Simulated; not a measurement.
Y3Te3N in space group P2_1/c (No. 14; Pearson symbol mP28), PBE in a plane-wave PAW code, all energies at zero smearing, with the estimated change up to a 700 eV cutoff added, with one set of potentials and settings (totals compare only within such a set). Cell of 28 atoms (12 Y, 12 Te, 4 N): -131522.336 eV.

```json
[
 {"element": "Y", "reference phase": "P6_3/mmc, 2 atoms in the cell", "E (eV/atom)": "-3848.6668"},
 {"element": "Te", "reference phase": "P3_221, 3 atoms in the cell", "E (eV/atom)": "-6979.9590"},
 {"element": "N", "reference phase": "Pa-3, 8 atoms in the cell", "E (eV/atom)": "-384.0325"}
]
```

Formation energy per atom, worked out: (-131522.336 − 12×(-3848.6668) − 12×(-6979.9590) − 4×(-384.0325))/28 = -1.525 eV/atom (-147 kJ per mol of atoms), at 0 K, without zero-point energy or fitted corrections.

The workflow started from a Materials Project entry (that database holds measured and hypothetical structures alike); the Crystallography Open Database copy checked does not list it. Its standing as an ambient phase is unchecked. The PBE relaxation kept the symmetry of its start; its stability against distortions is not shown here. The run is not spin-polarised. The references are the lowest solids computed at this level, not always the standard phases (solids in place of the gases). Scalar-relativistic: spin–orbit coupling is off unless named, which matters more the heavier the elements.

Potentials: the later of the program's two PAW sets.
